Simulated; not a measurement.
According to LDA in a plane-wave PAW code, CdTe in the rock salt structure (Fm-3m) relaxes to a = 5.930 Å. Cd has 6 nearest neighbours from 2.97 Å (octahedral); Te has 6 nearest neighbours from 2.97 Å (octahedral). Its formation energy from the elements is -0.25 eV/atom, with no fitted shifts.

Electronic character: metallic (no gap).

An equation-of-state fit gives a bulk modulus of 62.2 GPa. The relaxed-ion elastic constants in GPa are C11 = 113, C12 = 37.0, C44 = 18.4. The elastic constants imply a Debye temperature near 203 K. The highest mode at Γ lies at 92 cm⁻¹.

This is a known high-pressure phase of the composition, computed here at zero pressure and temperature. The cell was relaxed with LDA under the symmetry of its start; of distortions, only those at the zone centre were tested. As this level gives no gap, shear constants depend on the k-mesh and smearing (Fermi–Dirac, 0.1 eV here). As this level gives no gap, phonon frequencies hold no LO–TO term and depend on the k-mesh and smearing (Fermi–Dirac, 0.1 eV here). The references are the lowest solids computed at this level, not always the standard phases. Scalar-relativistic: spin–orbit coupling is off unless named, which matters more the heavier the elements.

Potentials: the earlier of the program's two PAW sets. The files were generated under PBE; for other functionals the program regenerates the frozen cores, and for LDA and PBEsol the local potential too.
